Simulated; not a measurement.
# The W–S system

All numbers below come from DFT PBE, scalar-relativistic, plane waves, PAW. All cells share a 420 eV cutoff and Γ-centred k meshes spaced at most about 0.3 Å⁻¹ (about 0.25 or finer for metals, 2π included). No spin polarisation.

Energies over the elements count from the elements' standard structures at the same level, with no fitted energy shifts.

These are static total energies at zero pressure. Weakly bound directions are ill-defined at this level, which has no dispersion term (W2S3 R-3m, WS2 P6_3/mmc, WS3 P6_3). Spin–orbit coupling, which can matter for W, is left out. Kohn–Sham gaps at this level usually fall short of measured ones. The reference form of S is held partly by dispersion forces, which this level lacks.

Database cells and invented structures were relaxed alike (other known phases may be missing); the table has the lowest at each composition. The lowest database cell of S (-0.001) lies slightly below the reference, and the hull starts from that value.

```
phase    lowest structure                                        reached from  V (Å³/atom)  ΔE_f (eV/atom)  above hull (eV/atom)  gap on mesh (eV)
  W3S  P6_3/mmc (No. 194)                               Na3As type (P6_3/mmc)         15.8           0.736                 1.048              0.00
  W2S       R3m (No. 160)                           3R molybdenite type (R3m)         15.0          -0.004                 0.412              0.00
   WS       R3m (No. 160)  a relaxed cell, shaken at random and relaxed again         16.1          -0.213                 0.412              0.00
 W2S3      R-3m (No. 166)                             tetradymite type (R-3m)         19.0          -0.319                 0.430              0.00
  WS2  P6_3/mmc (No. 194)                            a Materials Project cell         21.8          -0.833                 0.000              1.63
  WS3      P6_3 (No. 173)  a relaxed cell, shaken at random and relaxed again         31.1          -0.372                 0.253              0.82
```

On the hull of the phases computed: WS2.

WS3 in this cell would release 253 meV/atom by parting into 25.0 % S + 75.0 % WS2 (shares of atoms). WS in this cell would release 0.41 eV/atom by parting into 25.0 % W + 75.0 % WS2 (shares of atoms). W2S in this cell would release 0.41 eV/atom by parting into 50.0 % W + 50.0 % WS2 (shares of atoms). Some candidate types were left out of the draw beforehand, so a known form may be missing.
